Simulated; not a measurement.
LiNbO$_{3}$ (R3c), relaxed with r²SCAN (plane waves, PAW): a = b = 5.1368 Å, c = 13.8872 Å, α = β = 90.00°, γ = 120.00°.

| Quantity | Result |
|---|---|
| gap (eV) | 4.01 |
| ΔH_f (eV/atom) | -2.77 |
| B₀ by P(V) fit (GPa) | 112 |
| electron conductivity mass (mₑ) | 1.1 |

**Question.** The same phase is relaxed and computed with PBE in the same code. What are the cell and these values now?

**Answer.** a = b = 5.1897 Å, c = 14.0168 Å, α = β = 90.00°, γ = 120.00°.

gap (eV): 3.54
ΔH_f (eV/atom): -2.56
B₀ by P(V) fit (GPa): 97.9
electron conductivity mass (mₑ): 1.1

All cells were relaxed under the symmetry of their starts (and spin orders); stability against distortions was not tested throughout. Named crystals with no word on spin ran without spin polarisation. Scalar-relativistic: spin–orbit coupling is off unless named, which matters more the heavier the elements.

Potentials: the earlier of the program's two PAW sets. The files were generated under PBE; for other functionals the program regenerates the frozen cores, and for LDA and PBEsol the local potential too.

The program is a plane-wave DFT code.

Formation energies count from the lowest solids of the elements computed at the same level, not from gases.
